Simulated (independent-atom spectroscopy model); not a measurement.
Calculated thin-foil intensities (RBEB ionisation, xraylib yields and rates) for an ideal detector. Only a fixed set of main lines is modelled (Kα, Kβ; from Sc Lℓ, Lη, Lα, Lβ1-4,6,15, Lγ1-3; from Gd Mα and Mβ, which are rough), and Siegbahn partners within 80 eV are merged at their weighted mean. Lines under 0.5 % are left out. Conditions: 60 keV beam, spectrum up to 20 keV.

Question: Every element of the compound shows at least one peak. Which elements are present, and in what ratio?

```
energy (keV)  relative intensity
       0.183                31.7
       0.556                 4.4
       0.568                 1.3
       0.637                32.9
       0.648                10.2
       0.720                 2.0
       2.016                 3.8
       2.120                 1.1
       2.293               100.0
       2.395                35.9
       2.458                0.65
       2.467                 7.9
       2.518                 3.4
       2.623                 1.2
       2.831                 1.2
       5.895                40.9
       6.490                 5.5
      17.374                 8.6
      17.479                16.3
      19.601                 4.2
      19.965                0.63
```

In this model the signal per atom, relative to the largest, is 0.317 for the peak at 0.183, 0.818 for the peak at 5.895, 1.00 for the peak at 2.293.

Answer: MnB₂Mo₂. Assignments: 0.183 B Kα1,2, 0.556 Mn Lℓ, 0.568 Mn Lη, 0.637 Mn Lα1,2, 0.648 Mn Lβ1, 0.720 Mn Lβ3,4, 2.016 Mo Lℓ, 2.120 Mo Lη, 2.293 Mo Lα1,2, 2.395 Mo Lβ1, 2.458 Mo Lβ6, 2.467 Mo Lβ3,4, 2.518 Mo Lβ2,15, 2.623 Mo Lγ1, 2.831 Mo Lγ2,3, 5.895 Mn Kα1,2, 6.490 Mn Kβ1,3, 17.374 Mo Kα2, 17.479 Mo Kα1, 19.601 Mo Kβ1,3, 19.965 Mo Kβ2. Intensity over signal per atom gives B 31.7/0.317 ≈ 100, Mn 40.9/0.818 ≈ 50, Mo 100.0/1.00 ≈ 100, in the ratio 2 : 1 : 2.
